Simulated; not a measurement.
Monolayer Au2Pt (P6/mmm in the vacuum cell, 3 atoms; Au with 6 neighbours, Pt with 6 neighbours) is relaxed with DFT-PBE with PAW potentials. What in-plane lattice and thickness result?

a = 4.649 Å; 0.00 Å between the outermost nuclei.

Electronic character: metallic. Work function: 6.08 eV. Gap with spin–orbit coupling: none.

The layer was typed in or built on a layer type; whether it exists free-standing was not checked. It is flat by the symmetry kept. The cell was relaxed with PBE under the symmetry of its start; its stability against distortions is not shown here. The run is not spin-polarised. Scalar-relativistic: spin–orbit coupling is off unless named, which matters more the heavier the elements.

Potentials: the later of the program's two PAW sets.
